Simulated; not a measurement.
# PaGe (space group Fm-3m, from a cell of ThGe)

Method: PBEsol, scalar-relativistic; collinear spin; PAW, 420 eV, 10×10×10 k-mesh, Gaussian smearing of 0.05 eV. The datasets are the program's generated set soft_2.

```
Pa Ge
1.0
     0.00000    2.88884    2.88884
     2.88884    0.00000    2.88884
     2.88884    2.88884    0.00000
Pa Ge
1 1
Direct
  0.50000 0.50000 0.50000
  0.00000 0.00000 0.00000
```

The structure was built from a prototype; whether the compound forms in it isn't claimed.

Magnetic state: non-magnetic, site spin moments none.

The run above is the reference. The same cell was run again with other input settings; several of them aren't fit for production, so the rows show the settings' effect and aren't properties of the material.

```tsv
keys changed	outcome	ΔE (meV/atom)	P (GPa)	gap on the mesh (eV)	cell moment (μB)	largest force component (eV/Å)	SCF iterations	rough core-seconds	new warnings
none (reference)	converged	0.0	0.0	metal	0.00	0.000	–	–	–
crystal.symmetry: {"detect": false}	converged	0.0	0.0	metal	0.00	0.000	12	190	–
```

ΔE is the energy with the smearing extrapolated to zero. It is left out where the change alters the Hamiltonian or the spin treatment. The varied runs start from atomic densities (corrected by the program's trained start where that serves), with the default search for lower states unless a row changes it.

Task: What happens with these changes: scf.occupations.method: "gaussian" → "fermi_dirac"?

Result: outcome converged, ΔE (meV/atom) 0.2, P (GPa) 0.1, gap on the mesh (eV) metal, cell moment (μB) 0.00, largest force component (eV/Å) 0.000, SCF iterations 11, rough core-seconds 11.

Task: What happens with these changes: kpoints.mp_grid.grid: [10, 10, 10] → [7, 7, 7]?

Result: outcome converged, ΔE (meV/atom) 2.2, P (GPa) 0.1, gap on the mesh (eV) metal, cell moment (μB) 0.00, largest force component (eV/Å) 0.000, SCF iterations 12, rough core-seconds 7.

2 further runs (cut off, refused for memory, with changed atoms or starts, or in doubt) are left out.

Of the reference: Spin–orbit coupling, which matters for such heavy elements, is left out. The starting moments died out; a magnetic state reached from other starts isn't excluded.
